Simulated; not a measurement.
The runs began from a structure in Materials Project; this end point is another cell, not compared with measured phases.

A relaxed structure of LiNbSe₂. Space group P3m1 (No. 156). These are r2SCAN (plane waves to 500 eV, PAW, scalar-relativistic) values and carry that method's errors.

Space group P3m1 (No. 156); a = b = 3.4336 Å, c = 15.1927 Å, α = β = 90.00°, γ = 120.00°

```csv
atom,site,symmetry,x,y,z
Li,1a,3m.,0.0000,0.0000,0.1027
Li,1a,3m.,0.0000,0.0000,0.5079
Se,1a,3m.,0.0000,0.0000,0.2633
Nb,1a,3m.,0.0000,0.0000,0.7378
Se,1b,3m.,0.3333,0.6667,0.9929
Nb,1c,3m.,0.6667,0.3333,0.8804
Se,1c,3m.,0.6667,0.3333,0.6245
Se,1b,3m.,0.3333,0.6667,0.3903
```

| Quantity | Value |
|---|---|
| Volume per atom | 19.39 Å³ |
| Band gap | no gap (metallic) |
| Density of states at the Fermi level | about 0.67 states/eV/atom (0.05 eV Fermi–Dirac broadening, 16×16×3 k-mesh) |
| Shortest distances | Li–Se 2.44 Å; Nb–Se 2.62 Å; Se–Se 2.77 Å; Nb–Nb 2.94 Å |
| k-mesh | 16×16×3 |

Band energies at high-symmetry points (eV from the Fermi level; labels of this space group; no spin-orbit coupling), from −5 eV up to 4.2 eV:

| point | energies |
|---|---|
| Γ | -4.75 -2.71 -2.71 -2.10 -2.10 -1.94 -1.48 -0.61 -0.61 -0.21 -0.21 -0.03 0.48 0.48 0.69 1.20 1.20 2.34 2.34 3.09 3.09 |
| M | -4.83 -4.31 -3.46 -2.81 -2.36 -2.19 -2.05 -1.53 -1.21 -0.48 0.19 0.65 0.72 2.19 2.52 2.72 2.90 3.66 3.67 |
| K | -4.97 -4.77 -4.70 -4.49 -4.07 -2.40 -1.86 -1.69 -1.34 -0.26 -0.24 0.71 0.97 1.84 2.01 2.39 3.08 3.64 3.86 |
| A | -4.65 -2.71 -2.71 -2.10 -2.10 -1.96 -1.51 -0.61 -0.61 -0.21 -0.21 -0.07 0.48 0.48 0.79 1.20 1.20 2.34 2.34 3.09 3.09 |
| L | -4.98 -4.90 -4.30 -3.46 -2.82 -2.35 -2.18 -2.06 -1.39 -1.36 -0.48 0.19 0.56 0.82 2.19 2.51 2.72 2.98 3.59 3.63 |
| H | -4.97 -4.77 -4.73 -4.46 -4.08 -2.39 -1.80 -1.69 -1.40 -0.29 -0.26 0.74 0.98 1.96 2.01 2.39 3.34 3.38 3.51 |

The run was made without spin polarisation, so magnetic order was not tested.

The run could not lose the symmetry of its start.

It is a hypothetical arrangement, reached by swapping one Nb with one Se in a P6₃/mmc (No. 194) cell, against which it lies +0.80 eV/atom.
